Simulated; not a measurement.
**RaGe₂ in the MoSi2-type structure**

Computed with an electronic-structure code (plane waves, PAW, 600 eV cutoff): PBE, scalar-relativistic, no spin polarisation, 12×12×12 k-mesh, Gaussian smearing of 0.05 eV. The datasets are the program's generated set soft_2.

```
CELL_PARAMETERS angstrom
-1.87184 1.87184 6.01877
1.87184 -1.87184 6.01877
1.87184 1.87184 -6.01877
ATOMIC_POSITIONS crystal
Ra 0.00000 0.00000 0.00000
Ge 0.29175 0.29175 0.00000
Ge 0.70825 0.70825 0.00000
```

The cell came from substitution into a structure type; whether the compound takes it is for experiment to say.

The cell above was scaled in volume, and shape and atoms were relaxed at each volume within its symmetry. Energies are counted from the cell above.

```
V (Å³/atom)  ΔE (meV/atom)  P (GPa)
      26.57           11.9      2.6
      26.99            6.1      1.8
      27.56            1.4      0.8
      28.12            0.0      0.0
      28.68            1.4     -0.8
      29.24            5.4     -1.5
      30.09           15.6     -2.4
      30.93           30.1     -3.1
```

Question: What do the points give for the equilibrium volume, the bulk modulus and its pressure derivative (third-order Birch–Murnaghan)?

Answer: V0 = 28.11 Å³/atom, B0 = 41 GPa, B0′ = 4.6.

B0·V0 = 40.7 GPa × 28.11 Å³ = 7.14 eV/atom sets the scale: near the minimum ΔE ≈ ½ B0 V0 x², with x = V/V0 − 1, and a pressure of 0.4 GPa squeezes the volume by about 1 %. At the ends of the curve: x = −5.5 % predicts 10.7 meV/atom and the run gives 11.9; x = +10.0 % predicts 36.0 meV/atom and the run gives 30.1. The lopsidedness is anharmonic: atoms resist being pushed together more than being pulled apart.

No spin–orbit coupling, a notable omission for heavy elements. The run is a metal.

Wall-clock times with 3 atoms in the input, where recorded: PBE fixed-volume relaxation (7 runs), 1.8 to 2 min each; PBE single point, 2.1 min. They ran on 2 threads (processor not recorded). This isn't a like-for-like benchmark. The program was a development build.
